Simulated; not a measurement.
NaYS2 in space group R-3m (No. 166; Na on 3a, Y on 3b, S on 6c), the unnamed program at the r²SCAN level (PAW), all energies at zero smearing, with the estimated change up to a 700 eV cutoff added, with one set of potentials and settings (totals compare only within such a set). Cell of 4 atoms (1 Na, 1 Y, 2 S): -7168.581 eV.

| element | reference phase | E (eV/atom) |
|---|---|---|
| Na | C2/m, 3 atoms in the cell | -1488.6146 |
| Y | P6_3/mmc, 2 atoms in the cell | -3859.7073 |
| S | P2/c, 32 atoms in the cell | -905.8156 |

Formation energy per atom, worked out: (-7168.581 − 1×(-1488.6146) − 1×(-3859.7073) − 2×(-905.8156))/4 = -2.157 eV/atom (-208 kJ per mol of atoms), at 0 K, without zero-point energy or fitted corrections.

The workflow started from a Materials Project entry (that database holds measured and hypothetical structures alike); the Crystallography Open Database files this formula in space group No. 166, but the cells were not matched. Its standing as an ambient phase is unchecked. Symmetry was held in the r²SCAN relaxation; whether a distortion lowers the energy is not shown. No spin polarisation was allowed. The references are the lowest solids computed at this level, not always the standard phases.

Potentials: the later of the program's two PAW sets.
